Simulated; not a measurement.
### Question
Each is relaxed and computed with an electronic-structure code at the r²SCAN level (PAW). Which is the only one with a gap?
A) YSi2, fluorite
B) NdH2, fluorite
C) KCd4As3, R-3m (Pearson symbol hR8)
D) CdF2, fluorite

### Answer
D, CdF2, fluorite. CdF2: gap 3.79 eV (indirect); NdH2: metal; KCd4As3: metal; YSi2: metal. The 4f shell is in the valence, and the state reached may lie above the lowest one. Spin orders computed, not proven ground states: NdH2, fluorite ferromagnetic. Constructed cells (a structure type filled with these elements, in neither database checked): YSi2, fluorite. Standing as an ambient phase not checked: NdH2, fluorite; KCd4As3, R-3m (Pearson symbol hR8). Unstable at this level: YSi2, fluorite. All cells were relaxed under the symmetry of their starts (and spin orders); stability against distortions was not tested throughout. Rows with no word on spin ran without spin polarisation. No Hubbard U is applied. Spin–orbit coupling is left out wherever it is not named.

Potentials: the later of the program's two PAW sets.
